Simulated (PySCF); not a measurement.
Br2Sb (SMILES [Br][Sb][Br], multiplicity 2): values from several kinds of calculation

**Molecular properties.** Dipole moment: 2.31 D (B3LYP/def2-TZVPD, PySCF) [1]. Dipole moment: 2.49 D (CAM-B3LYP/def2-TZVPD, PySCF) [2]. Dipole moment: 2.12 D (PBE/def2-TZVPD, PySCF) [2]. Mean static polarisability: 90.5 bohr³ (B3LYP/def2-TZVPD, PySCF) [1]. Mean static polarisability: 88.9 bohr³ (CAM-B3LYP/def2-TZVPD, PySCF) [2]. Mean static polarisability: 93.2 bohr³ (PBE/def2-TZVPD, PySCF) [2].

[1] gas phase, geometry PBE0-D3(BJ)/def2-SVP. [2] gas phase, geometry r2SCAN-D4/def2-SVP.

Each value carries the errors of the level beside it; levels differ from row to row.
